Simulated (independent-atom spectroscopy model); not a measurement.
Simulated: specular X-ray reflectivity by Parratt recursion with Névot-Croce roughness and Henke factors; no beam divergence or background; θ is the grazing angle of incidence, not 2θ. Photon energy 8047.8 eV (λ = 1.5406 Å).

Q: A film of Rh lies on GaN (density 6.15 g/cm³, roughness 0.32 nm). What thickness, density and surface roughness give this curve?

(θ (°), log₁₀ R): (0.100, -0.02), (0.150, -0.03), (0.200, -0.04), (0.250, -0.05), (0.300, -0.06), (0.350, -0.10), (0.400, -0.18), (0.450, -0.30), (0.500, -0.54), (0.550, -0.94), (0.600, -1.59), (0.650, -2.22), (0.700, -1.99), (0.750, -1.84), (0.800, -1.87), (0.850, -2.03), (0.900, -2.34), (0.950, -2.84), (1.000, -3.60), (1.050, -3.45), (1.100, -3.04), (1.150, -2.89), (1.200, -2.90), (1.250, -3.03), (1.300, -3.29), (1.350, -3.74), (1.400, -4.68), (1.450, -4.99), (1.500, -4.11), (1.550, -3.83), (1.600, -3.76), (1.650, -3.81), (1.700, -3.98), (1.750, -4.29), (1.800, -4.78), (1.850, -5.38), (1.900, -5.07), (1.950, -4.71), (2.000, -4.56), (2.050, -4.53), (2.100, -4.61), (2.150, -4.78), (2.200, -5.03), (2.250, -5.30), (2.300, -5.44), (2.350, -5.36), (2.400, -5.25), (2.450, -5.20), (2.500, -5.22), (2.550, -5.30), (2.600, -5.43), (2.650, -5.57), (2.700, -5.70), (2.750, -5.76), (2.800, -5.77), (2.850, -5.76), (2.900, -5.78), (2.950, -5.82), (3.000, -5.89), (3.050, -5.98)

A: The curve was made with thickness 9.83 nm, density 11.46 g/cm³ and roughness 0.7 nm. In a fit the fringe spacing fixes the thickness, the fringe contrast, and the critical angle where the film's is the higher one, the density, and the decay at high angle the roughness. Three successive clear minima on this grid, from 1.45° to 2.3°, give λ/(2Δsin θ) ≈ 10 nm without a refraction correction.
